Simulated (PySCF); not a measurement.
## Data sheet of HfI3+ (SMILES [I][Hf+]([I])[I])

**Molecular properties.** Highest occupied level: -10.99 eV (PBE/def2-TZVP, PySCF) [1]. Highest occupied level: -14.04 eV (ωB97X/def2-TZVP, PySCF) [1]. Mean static polarisability: 141 bohr³ (PBE/def2-TZVP, PySCF) [1]. Mean static polarisability: 135 bohr³ (ωB97X/def2-TZVP, PySCF) [1]. Orbital gap: 2.17 eV (PBE/def2-TZVP, PySCF) [1]. Orbital gap: 7.87 eV (ωB97X/def2-TZVP, PySCF) [1].

[1] gas phase, geometry B3LYP-D3(BJ)/def2-SVP.

Each value carries the errors of the level beside it; levels differ from row to row.
